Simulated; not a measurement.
Formation energies at 0 K from the unnamed program at the PBE level (PAW), against the elements in the same set-up, with no fitted corrections:

```csv
phase,ΔH_f (eV/atom)
"TiSi, Pnma (Ti on 4c, Si on 4c)",-0.770
"Ti5Si3, P6_3/mcm (Ti on 4d, Ti on 6g, Si on 6g)",-0.771
```

Is TiSi2, Cmcm (Ti on 4c, Si on 4c, Si on 4c) stable against these phases and the elements? Estimate its formation energy too.

Its ΔH_f is -0.563 eV/atom. The lowest competing mixture is 0.67 TiSi + 0.33 Si (fractions of atoms) at -0.513 eV/atom, so it lies 50 meV/atom below it and is stable against the phases listed. This is the C49 form, known in experiment as metastable; the stable C54 form (Fddd) is not among the phases listed, so the result doesn't say which form of TiSi2 is lower. The full set behind this holds at least three quarters of the ordered compounds of these elements in the selection from the Crystallography Open Database that was checked; others could change the result.

Standing as an ambient phase not checked: TiSi, Pnma (Ti on 4c, Si on 4c); Ti5Si3, P6_3/mcm (Ti on 4d, Ti on 6g, Si on 6g). All cells were relaxed under the symmetry of their starts (and spin orders); stability against distortions was not tested throughout. Rows with no word on spin ran without spin polarisation.

Potentials: the earlier of the program's two PAW sets.

Formation energies count from the lowest solids of the elements computed at the same level: diamond Si and ω-Ti (P6/mmm), not the hcp Ti of ambient conditions.
